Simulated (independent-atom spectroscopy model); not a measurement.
NiSO₄: neutron scattering length density

Material: NiSO₄, density 4.012 g/cm³ (from a cell in the Crystallography Open Database). Computed from tabulated neutron scattering lengths and cross sections; absorption goes as the wavelength, and magnetic scattering is left out.

Wavelength 1.54 Å.

* Scattering length density: 5.68 × 10⁻⁶ Å⁻²
* Critical q: 0.0169 Å⁻¹
* Absorption coefficient: 0.0671 cm⁻¹
* Incoherent coefficient: 0.0813 cm⁻¹
* N × coherent cross section (no crystal structure): 0.488 cm⁻¹
* 1/e length, absorption and incoherent: 67.4 mm
* X-ray scattering length density at Cu Kα (rₑNΣf₁, Henke): 32.4 × 10⁻⁶ Å⁻²
